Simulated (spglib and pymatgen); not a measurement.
# CdCl2 structure problem

Space group R-3m, hexagonal axes (No. 166); a = b = 3.857 Å, c = 18.317 Å, α = β = 90.00°, γ = 120.00°

```tsv
atom	site	symmetry	x	y	z
Cd	3a	-3m	0.0000	0.0000	0.0000
Cl	6c	3m	0.0000	0.0000	0.2546
```

Question: Treat the ions as point charges Cd +2, Cl -1: what are the Madelung potentials and the lattice sum per formula unit?

Answer: Ewald energy -24.41 eV per CdCl2 (-2355 kJ/mol). Potentials: Cd (3a) -14.69 V, Cl (6c) 9.72 V (zero of potential: the cell average). This is the point-charge term alone, without repulsion, polarisation or covalency.

The structure is the DFT-relaxed one (GGA, GGA+U or r2SCAN) of Materials Project entry mp-22881. By spglib and pymatgen, symprec 0.01 Å.
